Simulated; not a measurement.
Relaxed LiMgBN2 (space group I-4m2):

```yaml
crystal:
  lattice:
    - [-1.88481, 1.88481, 4.42999]
    - [1.88481, -1.88481, 4.42999]
    - [1.88481, 1.88481, -4.42999]
  atoms:
    - { symbol: Li, position: [0.25000, 0.75000, 0.50000] }
    - { symbol: Mg, position: [0.75000, 0.25000, 0.50000] }
    - { symbol: B, position: [0.50000, 0.50000, 0.00000] }
    - { symbol: N, position: [0.65085, 0.65085, 0.00000] }
    - { symbol: N, position: [0.34915, 0.34915, 0.00000] }
```

In this cell atom 4 (N, nearest neighbour B at 1.337 Å; its periodic images, 3.77 Å or more away, move with it) is moved by s along Cartesian x, unit vector (1.000, 0.000, 0.000); all other atoms and the cell stay fixed.

Computed with r2SCAN (plane waves to 500 eV, PAW, scalar-relativistic). k mesh 10×10×10 (Γ-centred), Fermi-Dirac smearing 0.05 eV. E stands for the smeared free energy. LiMgBN2 was relaxed with its symmetry unable to fall. This structure of LiMgBN2 comes from the Materials Project and wasn't matched to a measured cell, so whether it has been observed is unchecked. ΔE is measured from the undisplaced structure.

```csv
s (Å),ΔE (meV/cell)
-0.130,withheld
-0.104,66.2
-0.078,37.0
-0.052,16.3
-0.026,4.1
0.000,0.0
0.026,4.1
0.052,16.3
0.078,37.0
0.104,66.2
0.130,withheld
```

### Question
Fit an even polynomial form (powers 2, 4) to the given rows and predict ΔE at s = -0.130.

### Answer
Least squares on the 9 given rows: ΔE = (6020)·s² + (9373)·s⁴, in meV/cell with s in Å; root-mean-square residual 0.03 meV/cell. At -0.130 the fit gives 104.4 meV/cell; the calculation gives 104.3 meV/cell, so the extrapolation is off by 0.1 (+0.1 %). The quadratic term alone would give 101.7 meV/cell.

(A displaced cell: forces are minus the slopes of the energy, force constants its curvatures, and phonons follow from these.)
